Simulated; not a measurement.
The relaxed structure here is a generated cell of CdS: the first start was made by a random draw of sites in a space group, and the end was not matched to a known phase here, so it may be hypothetical. Known forms of CdS include space group No. 186, 216.

A relaxed structure of CdS. Space group P4/mmm (No. 123). Calculation: PBE (plane waves to 420 eV, PAW, scalar-relativistic).

```xyz
4
Lattice="4.1066 0.0000 0.0000 0.0000 4.1066 0.0000 0.0000 0.0000 6.4606" Properties=species:S:1:pos:R:3 pbc="T T T"
Cd     2.0533     2.0533     1.3362
Cd     2.0533     2.0533     5.1243
S      0.0000     2.0533     3.2303
S      2.0533     0.0000     3.2303
```

```json
{
  "volume_per_atom": "27.24 Å³",
  "density": "4.40 g/cm³",
  "band_gap": "zero (metallic)",
  "Density of states at the Fermi level": "about 0.31 states/eV/atom (0.05 eV Fermi–Dirac broadening, 11×11×7 k-mesh)",
  "shortest_distances": "Cd–Cd 2.67 Å; Cd–S 2.79 Å; S–S 2.90 Å",
  "k-mesh": "11×11×7"
}
```

Band energies at high-symmetry points (eV from the Fermi level; labels of this space group; no spin-orbit coupling), from −5 eV up to 3.8 eV:

```
point                                             energies
-----  ---------------------------------------------------
Γ                   -3.82 -3.82 -3.48 -0.84 0.74 0.74 2.74
X      -3.71 -3.55 -2.84 -2.46 -1.89 -1.86 -1.70 1.27 3.33
M         -4.78 -2.58 -2.58 -0.91 0.16 1.38 1.86 2.24 2.24
Z                   -3.68 -3.68 -1.26 -0.85 0.27 0.77 0.77
R      -4.44 -3.27 -3.25 -2.32 -1.87 -1.86 -0.54 2.80 2.90
A                   -4.77 -2.92 -2.92 -2.09 1.39 1.86 3.83
```

No spin polarisation in the result.

The run could not lose the symmetry of its start, so the end can be a saddle point.
